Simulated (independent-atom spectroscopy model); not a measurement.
# X-ray reflectivity of W / Si₃N₄ / GaAs

Calculated: specular X-ray reflectivity by Parratt recursion with Névot-Croce roughness and Henke factors; no beam divergence or background; θ is the grazing angle of incidence, not 2θ. Photon energy 17479.3 eV; layers from the top.

| layer | density (g/cm³) | thickness (nm) | roughness of its top (nm) |
| --- | --- | --- | --- |
| W | 18.22 | 3.17 | 0.37 |
| Si₃N₄ | 2.93 | 51.2 | 0.73 |
| GaAs | 5.32 | substrate | 0.18 |

(θ (°), log₁₀ R): (0.060, -0.02), (0.070, -0.03), (0.080, -0.03), (0.090, -0.04), (0.100, -0.05), (0.110, -0.06), (0.120, -0.08), (0.130, -0.20), (0.140, -0.10), (0.150, -0.43), (0.160, -0.20), (0.170, -0.35), (0.180, -0.37), (0.190, -0.33), (0.200, -0.47), (0.210, -0.49), (0.220, -0.46), (0.230, -0.57), (0.240, -0.64), (0.250, -0.60), (0.260, -0.67), (0.270, -0.79), (0.280, -0.77), (0.290, -0.79), (0.300, -0.91), (0.310, -0.97), (0.320, -0.94), (0.330, -1.02), (0.340, -1.15), (0.350, -1.14), (0.360, -1.16), (0.370, -1.28), (0.380, -1.36), (0.390, -1.34), (0.400, -1.41), (0.410, -1.55), (0.420, -1.58), (0.430, -1.57), (0.440, -1.69), (0.450, -1.83), (0.460, -1.81), (0.470, -1.84), (0.480, -2.00), (0.490, -2.10), (0.500, -2.06), (0.510, -2.15), (0.520, -2.35), (0.530, -2.38), (0.540, -2.35), (0.550, -2.50)

The reflectivity stays below one half from 0.17° on. Away from its ends the grid shows 9 minima deeper than 0.02 in log₁₀ R, and log₁₀ R is -2.5 at 0.55°. Above the critical angle this step would barely resolve the fastest fringes.
